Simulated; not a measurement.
ScF3:
```yaml
crystal:
  lattice:
    - [3.97296, 0.00000, 0.00000]
    - [0.00000, 3.97296, 0.00000]
    - [0.00000, 0.00000, 3.97296]
  atoms:
    - { symbol: Sc, position: [0.00000, 0.00000, 0.00000] }
    - { symbol: F, position: [0.00000, 0.00000, 0.50000] }
    - { symbol: F, position: [0.50000, 0.00000, 0.00000] }
    - { symbol: F, position: [0.00000, 0.50000, 0.00000] }
```

x, y and z are the axes in which the lattice vectors are written.

### Question
Give the high-frequency dielectric tensor and the Born effective charge tensors of the independent atoms from DFPT, LDA in a plane-wave PAW code.

### Answer

ε∞:
```
2.28  0.00  0.00
0.00  2.28  0.00
0.00  0.00  2.28
```
Z* of atom 1 (Sc), rows: field, columns: displacement, in e:
```
3.98  0.00  0.00
0.00  3.98  0.00
0.00  0.00  3.98
```
Z* of atom 2 (F), rows: field, columns: displacement, in e:
```
-0.64   0.00   0.00
 0.00  -0.64   0.00
 0.00   0.00  -2.70
```

Space group Pm-3m (ReO3 type). The first step of the workflow began from a Materials Project structure, measured or hypothetical; the Crystallography Open Database files this formula in space group No. 221, but the cells were not matched. Its standing as an ambient phase is unchecked. The cell was relaxed with LDA under the symmetry of its start; phonons on a q-mesh show weakly imaginary modes. No spin polarisation was allowed.

Potentials: the later of the program's two PAW sets.
